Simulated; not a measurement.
Co3W:
```yaml
crystal:
  lattice:
    - [3.56466, 0.00000, 0.00000]
    - [0.00000, 3.56466, 0.00000]
    - [0.00000, 0.00000, 3.56466]
  atoms:
    - { symbol: Co, position: [0.50000, 0.50000, 0.00000] }
    - { symbol: Co, position: [0.00000, 0.50000, 0.50000] }
    - { symbol: Co, position: [0.50000, 0.00000, 0.50000] }
    - { symbol: W, position: [0.00000, 0.00000, 0.00000] }
```
The run is spin-polarised; directions of the spins, atom by atom: ↓ ↓ ↓ ↑.

This is the r²SCAN-relaxed structure.

**Question.** All from DFT-r²SCAN with PAW potentials, unless another level is named. Estimate the density of states at the Fermi level.

**Answer.** 0.31 states/eV per atom (mean over ±0.08 eV).

**Question.** Next, the formation energy from the elements (no fitted shifts)?

**Answer.** 0.15 eV/atom.

Space group Pm-3m (Cu3Au type). The workflow started from a Materials Project entry (that database holds measured and hypothetical structures alike); the Crystallography Open Database copy checked does not list it. COD files the formula under space group No. 194. Whether it is the stable phase at ambient conditions was not checked. Symmetry was held in the r²SCAN relaxation, as lowered by the spin order; whether a distortion lowers the energy is not shown. Spin order of the final state: ferrimagnetic, the only order run, not a proven ground state. Other orbital occupations within this spin state were not tried. The references are the lowest solids computed at this level, not always the standard phases. Spin–orbit coupling is left out wherever it is not named.

Potentials: the later of the program's two PAW sets.
